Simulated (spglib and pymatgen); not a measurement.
## Li2S in Fm-3m

```cif
data_Li8S4
_chemical_formula_sum 'Li8 S4'
_space_group_name_H-M_alt 'Fm-3m'
_space_group_IT_number 225
_space_group_name_Hall '-F 4 2 3'
_cell_length_a 5.67034
_cell_length_b 5.67034
_cell_length_c 5.67034
_cell_angle_alpha 90.000
_cell_angle_beta 90.000
_cell_angle_gamma 90.000
loop_
_atom_site_label
_atom_site_type_symbol
_atom_site_symmetry_multiplicity
_atom_site_Wyckoff_symbol
_atom_site_fract_x
_atom_site_fract_y
_atom_site_fract_z
_atom_site_occupancy
Li1 Li 8 c 0.25000 0.25000 0.25000 1
S1 S 4 a 0.00000 0.00000 0.00000 1
```

**Question.** How many optical modes are there at Γ, of which symmetry, and which show in IR and Raman spectra?

**Answer.** Point group m-3m, 3 atoms in the primitive cell, 9 modes. Γ = T2g + 2T1u. Acoustic: T1u. IR active: T1u. Raman active: T2g. Silent: none. (Labels as in phonopy's character tables, standard setting.)

Coordinates from mp-1153 of the Materials Project (computed, not measured). (spglib and pymatgen; tolerance 0.01 Å.)
